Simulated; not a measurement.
The relaxed structure here is a generated cell of LiNbO3: the first start was made by a random draw of sites in a space group, and the end was not matched to a known phase here, so it may be hypothetical. Known forms of LiNbO3 include space group No. 161.

One stationary structure of LiNbO₃. Space group P4/mmm (No. 123). All values below come from r2SCAN (plane waves to 500 eV, PAW, scalar-relativistic).

```xyz
5
Lattice="3.0645 0.0000 0.0000 0.0000 3.0645 0.0000 0.0000 0.0000 7.2188" Properties=species:S:1:pos:R:3 pbc="T T T"
Li     0.0000     0.0000     3.6094
Nb     0.0000     0.0000     0.0000
O      0.0000     0.0000     5.3702
O      0.0000     0.0000     1.8486
O      1.5323     1.5323     0.0000
```

| Item | Value |
|---|---|
| Volume per atom | 13.56 Å³ |
| Band gap | zero (metallic) |
| Density of states at the Fermi level | about 0.38 states/eV/atom (0.05 eV Fermi–Dirac broadening, 15×15×7 k-mesh) |
| Magnetic moment | net 0.06 μB/atom, ferromagnetic |
| Shortest distances | Li–O 1.76 Å; Nb–O 1.85 Å; O–O 2.85 Å; Li–Li 3.06 Å |
| k-mesh | 15×15×7 |

Spin state reached: ferromagnetic (net 0.06 μB/atom); other spin orders were not run from this start. No Hubbard U is applied.

The run could not lose the symmetry of its start: the end is stationary, and may be a saddle point rather than a minimum.
